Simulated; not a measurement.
BaTiO$_{3}$:
```
CELL_PARAMETERS angstrom
      2.81764     1.62676     2.30864
     -2.81764     1.62676     2.30864
      0.00000    -3.25353     2.30864
ATOMIC_POSITIONS crystal
  Ba 0.00045 0.00045 0.00045
  Ti 0.51149 0.51149 0.51149
  O  0.48847 0.98221 0.48847
  O  0.48847 0.48847 0.98221
  O  0.98221 0.48847 0.48847
```

Tensor components refer to the Cartesian frame of this cell.

**Question.** Give the high-frequency dielectric tensor and the Born effective charge tensors of the independent atoms from DFPT, plane-wave PAW PBEsol.

**Answer.** 
ε∞:
```
6.15  0.00  0.00
0.00  6.15  0.00
0.00  0.00  5.71
```
Z* of atom 1 (Ba), rows: field, columns: displacement, in e:
```
2.81  0.00  0.00
0.00  2.81  0.00
0.00  0.00  2.77
```
Z* of atom 2 (Ti), rows: field, columns: displacement, in e:
```
6.60  0.00  0.00
0.00  6.60  0.00
0.00  0.00  5.71
```
Z* of atom 3 (O), rows: field, columns: displacement, in e:
```
-3.71   0.99   1.27
 0.99  -2.57  -0.73
 1.11  -0.64  -2.83
```

Space group R3m. This is a known low-temperature phase of the composition, computed here at zero pressure and temperature. Symmetry was held in the PBEsol relaxation; its stability against distortions is not shown here. The run is not spin-polarised. Spin–orbit coupling is left out wherever it is not named.

Potentials: the earlier of the program's two PAW sets. The files were generated under PBE; for other functionals the program regenerates the frozen cores, and for LDA and PBEsol the local potential too.
